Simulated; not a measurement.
WGe2P4:
```
CELL_PARAMETERS angstrom
      3.54893     0.00000     0.00000
     -1.77446     3.07346     0.00000
      0.00000     0.00000    46.00000
ATOMIC_POSITIONS crystal
  P  0.33333 0.66667 0.39532
  Ge 0.66667 0.33333 0.41909
  P  0.66667 0.33333 0.46982
  W  0.00000 0.00000 0.50000
  P  0.66667 0.33333 0.53018
  Ge 0.66667 0.33333 0.58091
  P  0.33333 0.66667 0.60468
```
The layer is periodic in x and y and isolated along z.

Relaxed with PBE. Special points in fractions of this cell's reciprocal vectors: Γ (0.000, 0.000, 0.000); M (0.500, 0.000, 0.000); K (0.333, 0.333, 0.000).

**Question.** List the band energies nearest the valence-band maximum at these points for plane-wave PAW PBE.

**Answer.** In eV from the valence-band maximum; about four levels below and three above (degenerate sets whole), none deeper than 8.9 eV; points with the same levels are listed once.

| k | below | above |
|---|---|---|
| Γ | -0.60 -0.60 -0.57 -0.57 -0.03 | 2.58 2.59 2.80 2.80 |
| M | -2.27 -1.22 -1.13 -0.95 | 1.25 1.63 1.73 |
| K | -1.95 -1.75 -1.71 0.00 | 0.47 1.22 2.48 |

Space group P-6m2 (MA2Z4 (prismatic core, outer Z over the empty site)-type). The layer was typed in or built on a layer type; whether it exists free-standing was not checked. The PBE relaxation kept the symmetry of its start; whether a distortion lowers the energy is not shown. The run is not spin-polarised. Scalar-relativistic: spin–orbit coupling is off unless named, which matters more the heavier the elements.

Potentials: the later of the program's two PAW sets.
